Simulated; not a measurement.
BaO (rock salt), relaxed with PBEsol (plane waves, PAW): a = b = c = 5.490 Å, α = β = γ = 90.00°.

- gap (eV) = 1.84
- ΔH_f (eV/atom) = -2.57
- B₀ by P(V) fit (GPa) = 77.7
- K_Hill (GPa) = 77.8
- G_Hill (GPa) = 37.6
- ε∞ = 4.28
- electron conductivity mass (mₑ) = 0.49
- Θ_D (K) = 299

Task: The same phase is relaxed and computed with r²SCAN in the same code. What are the cell and these values now?

Result: a = b = c = 5.544 Å, α = β = γ = 90.00°.

- gap (eV) = 2.38
- ΔH_f (eV/atom) = -2.74
- B₀ by P(V) fit (GPa) = 75.8
- K_Hill (GPa) = 75.9
- G_Hill (GPa) = 37.3
- ε∞ = 3.88
- electron conductivity mass (mₑ) = 0.50
- Θ_D (K) = 299

All cells were relaxed under the symmetry of their starts (and spin orders); stability against distortions was not tested throughout. Spin–orbit coupling is left out wherever it is not named.

Potentials: the later of the program's two PAW sets.

The program is a plane-wave DFT code.

Formation energies count from the lowest solids of the elements computed at the same level, not from gases.
